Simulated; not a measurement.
Consider the following.

ZnSe (rock salt, space group No. 225), a = b = c = 5.2135 Å, α = β = γ = 90.00°; the cell used has 2 atoms.

This is the LDA-relaxed structure.

Problem. All from LDA (plane waves, PAW), unless another level is named. Estimate the Debye temperature from the elastic constants.

Solution. 320 K.

Problem. Predict the elastic constants (relaxed ions, GPa).

Solution. C11 = 151, C12 = 58.9, C44 = 40.6.

Problem. Predict the highest zone-centre frequency.

Solution. 93 cm⁻¹.

Space group Fm-3m (rock salt). This is a known high-pressure phase of the composition, computed here at zero pressure and temperature. Symmetry was held in the LDA relaxation; of distortions, only those at the zone centre were tested. As this level gives no gap, shear constants depend on the k-mesh and smearing (Fermi–Dirac, 0.1 eV here). As this level gives no gap, phonon frequencies hold no LO–TO term and depend on the k-mesh and smearing (Fermi–Dirac, 0.1 eV here).

Potentials: the later of the program's two PAW sets.
